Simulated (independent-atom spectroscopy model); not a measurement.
Angle-resolved photoemission from 0.69 nm Ag on MgO

Calculated: angle-resolved photoelectron peak ratio of a uniform film on a substrate, with effective attenuation lengths from TPP-2M inelastic mean free paths (nominal band gaps) corrected for elastic scattering by the single-scattering albedo, Dirac-Hartree-Slater cross sections, magic-angle geometry in the dipole approximation. Angles are from the surface normal. Film Ag (9.57 g/cm³) on MgO (3.58 g/cm³), photon energy 1486.7 eV, peaks Ag 3d5/2 (film) and Mg 1s (substrate).

Attenuation lengths: 1.32 nm for the film peak in the film, 0.393 nm for the substrate peak in the film and 0.545 nm in the substrate.

The ratio is R = R∞·[1 − exp(−d/(L_f cos θ))]/exp(−d/(L_s cos θ)), with L_f and L_s the first two lengths and R∞ = 2.213 the ratio of the bulk signals, which holds the third.

| emission angle (°) | film/substrate ratio |
| --- | --- |
| 0 | 5.23 |
| 10 | 5.44 |
| 20 | 6.13 |
| 30 | 7.64 |
| 40 | 10.9 |
| 45 | 13.9 |
| 50 | 19.0 |
| 55 | 28.3 |
